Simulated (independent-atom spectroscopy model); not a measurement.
Calculated for a thin film: kinematic factor at the mean atomic weight, Rutherford cross section in the laboratory frame with L'Ecuyer screening, area = atoms × cross section. Energy loss, isotope splitting and nuclear resonances are left out, resolution is ideal, and atoms about as light as the ion give no peak. Conditions: 2 MeV ⁴He ions, scattering angle 170°.

Q: Which composition gives this spectrum?

```tsv
energy (keV)	relative intensity
725	10.2
1685	100.0
1755	77.3
```

In this model the signal per atom, relative to the largest, is 0.0219 for the peak at 725, 0.647 for the peak at 1685, 1.00 for the peak at 1755.

A. NbSbO₄
B. Nb₂SbO₆
C. NbSb₃O₈
D. Nb₃Sb₃O₁₃

A: B. Assignments: 725 O, 1685 Nb, 1755 Sb. Intensity over signal per atom gives O 10.2/0.0219 ≈ 460, Nb 100.0/0.647 ≈ 150, Sb 77.3/1.00 ≈ 77, in the ratio 6 : 2 : 1.
